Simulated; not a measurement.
Phonons of a relaxed structure of Cr by density-functional perturbation theory (low response-accuracy setting, no LO–TO term) at Γ and zone-boundary points with q components 0 or ½ of the primitive reciprocal vectors. Computed with PBE (plane waves to 420 eV, PAW, scalar-relativistic). Γ-centred k-mesh 24×24×24, Fermi–Dirac smearing 0.05 eV. The values are rounded to 5 cm⁻¹; in metals and narrow-gap cells they move by 10 % and more with mesh and smearing.

```
Cr
1.0
   -1.42394     1.42394     1.42394
    1.42394    -1.42394     1.42394
    1.42394     1.42394    -1.42394
Cr
1
Direct
  0.00000   0.00000   0.00000
```

Space group Im-3m (No. 229), bcc (W type).

**Question.** Are there soft modes? Where, and how strong?

**Answer.** No instability shows at these points (nothing beyond 15i cm⁻¹, the threshold used here). Other wavevectors were not sampled, so this does not prove stability.

**Question.** Give the phonon wavenumbers.

**Answer.** 
| q | wavenumbers (cm⁻¹; i marks imaginary) |
|---|---|
| Γ | 0 (×3) |
| N (½, 0, 0) | 185, 270, 340 |
| H (½, ½, ½) | 240 (×3) |

No spin polarisation in the result. A magnetic state may lie lower.
